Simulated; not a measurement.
The relaxed structure here is a generated cell of Cu: the first start was made by a random draw of sites in a space group, and the end was not matched to a known phase here, so it may be hypothetical. Known forms of Cu include space group No. 225.

A relaxed structure of Cu. Method: PBEsol (plane waves to 420 eV, PAW, scalar-relativistic).

```xyz
2
Lattice="2.5113 0.0000 0.0000 -1.2556 2.1748 0.0000 0.0000 0.0000 4.1437" Properties=species:S:1:pos:R:3 pbc="T T T"
Cu     1.2556     0.7249     1.0359
Cu     0.0000     1.4499     3.1078
```

**Question.** Determine the symmetry and give the standard cell with its independent sites.

**Answer.** Space group P6₃/mmc (No. 194); a = b = 2.511 Å, c = 4.144 Å, α = β = 90.00°, γ = 120.00°

```
atom  site  symmetry       x       y       z
----  ----  --------  ------  ------  ------
Cu      2d      -6m2  0.6667  0.3333  0.2500
```

This is the hcp (Mg type).

**Question.** Give the shortest distances between elements (the closest pairs, up to four, under 3.6 Å).

**Answer.** Cu–Cu 2.51 Å.

```yaml
volume_per_atom: 11.32 Å³
band_gap: zero (metallic)
Density of states at the Fermi level: about 0.38 states/eV/atom (0.05 eV Fermi–Dirac broadening, 21×21×11 k-mesh)
```

No spin polarisation in the result.

The run could not lose the symmetry of its start; a randomly shaken copy of 4 atoms returns to this structure.
